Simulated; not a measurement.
Ta$_{2}$CF$_{2}$:
```
CELL_PARAMETERS angstrom
      2.97059     0.00000     0.00000
     -1.48530     2.57261     0.00000
      0.00000     0.00000    37.00000
ATOMIC_POSITIONS crystal
  F  0.00000 0.00000 0.42498
  Ta 0.66667 0.33333 0.46339
  C  0.00000 0.00000 0.50000
  Ta 0.33333 0.66667 0.53661
  F  0.00000 0.00000 0.57502
```
Free-standing layer in the xy plane with vacuum along z and no interaction between images.

Relaxed with r²SCAN+D4. Special points in fractions of this cell's reciprocal vectors: Γ (0.000, 0.000, 0.000); M (0.500, 0.000, 0.000); K (0.333, 0.333, 0.000).

### Question
List the band energies nearest the Fermi level at these points for r²SCAN+D4 with spin–orbit coupling in a plane-wave PAW code.

### Answer
In eV from the Fermi level; about four levels below and three above (degenerate sets whole), none deeper than 8.9 eV; points with the same levels are listed once.

```json
[
 {"k": "Γ", "below": "-0.63 -0.63 -0.10 -0.10", "above": "1.30 1.30 1.46 1.46"},
 {"k": "M", "below": "-4.03 -4.03 -3.68 -3.68", "above": "0.15 0.15 2.30 2.30"},
 {"k": "K", "below": "-1.25 -1.25 -1.13 -1.13", "above": "1.98 1.98 2.21 2.21"}
]
```

Space group P-3m1 (M2XT2 MXene (hcp sites)-type). The layer was typed in or built on a layer type; whether it exists free-standing was not checked. The r²SCAN+D4 relaxation kept the symmetry of its start; whether a distortion lowers the energy is not shown. The run is not spin-polarised.

Potentials: the later of the program's two PAW sets.
